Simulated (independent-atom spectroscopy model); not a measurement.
Calculated for a thin film: kinematic factor at the mean atomic weight, Rutherford cross section in the laboratory frame with L'Ecuyer screening, area = atoms × cross section. Energy loss, isotope splitting and nuclear resonances are left out, resolution is ideal, and atoms about as light as the ion give no peak. Conditions: 3 MeV ⁷Li ions, scattering angle 150°.

Q: Which composition gives this spectrum?

```
energy (keV)  relative intensity
         988               100.0
        1110                90.7
        1807                28.1
```

In this model the signal per atom, relative to the largest, is 0.222 for the peak at 988, 0.269 for the peak at 1110, 1.00 for the peak at 1807.

A. Mg₁₅Al₁₁Cr₂
B. Mg₁₄Al₁₁Cr₃
C. Mg₁₄Al₂₄Cr
D. Mg₁₆Al₁₂Cr

A: D. Assignments: 988 Mg, 1110 Al, 1807 Cr. Intensity over signal per atom gives Mg 100.0/0.222 ≈ 450, Al 90.7/0.269 ≈ 340, Cr 28.1/1.00 ≈ 28, in the ratio 16 : 12 : 1.
